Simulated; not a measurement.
The relaxed structure here is a generated cell of Rh: the first start was made by placing the elements on the sites of a structure type, and the end was not matched to a known phase here, so it may be hypothetical. Known forms of Rh include space group No. 225.

One stationary structure of Rh. Calculation: r2SCAN (plane waves to 500 eV, PAW, scalar-relativistic).

```
CELL_PARAMETERS angstrom
      4.82187     0.00000     0.00000
      0.00000     4.82187     0.00000
      0.00000     0.00000     7.51417
ATOMIC_POSITIONS crystal
  Rh 0.26693 0.26693 0.50000
  Rh 0.76693 0.23307 0.75000
  Rh 0.23307 0.76693 0.25000
  Rh 0.73307 0.73307 0.00000
  Rh 0.26348 0.40816 0.83436
  Rh 0.76348 0.09184 0.41564
  Rh 0.23652 0.90816 0.91564
  Rh 0.73652 0.59184 0.33436
  Rh 0.59184 0.73652 0.66564
  Rh 0.09184 0.76348 0.58436
  Rh 0.90816 0.23652 0.08436
  Rh 0.40816 0.26348 0.16564
```

Determine the symmetry and give the standard cell with its independent sites.

Space group P4₃2₁2 (No. 96); a = b = 4.8219 Å, c = 7.5142 Å, α = β = γ = 90.00°

```tsv
atom	site	symmetry	x	y	z
Rh	4a	..2	0.2669	0.2669	0.5000
Rh	8b	1	0.4082	0.2635	0.1656
```

Give the shortest distances between elements (the closest pairs, up to four, under 3.6 Å).

Rh–Rh 2.49 Å.

- Volume per atom = 14.56 Å³
- Density = 11.74 g/cm³
- Band gap = zero (metallic)
- Density of states at the Fermi level = about 1.5 states/eV/atom (0.05 eV Fermi–Dirac broadening, 8×8×5 k-mesh)

The calculation was run without spin polarisation, so a magnetic state was not tested.

The run could not lose the symmetry of its start: the end is stationary, and may be a saddle point rather than a minimum.
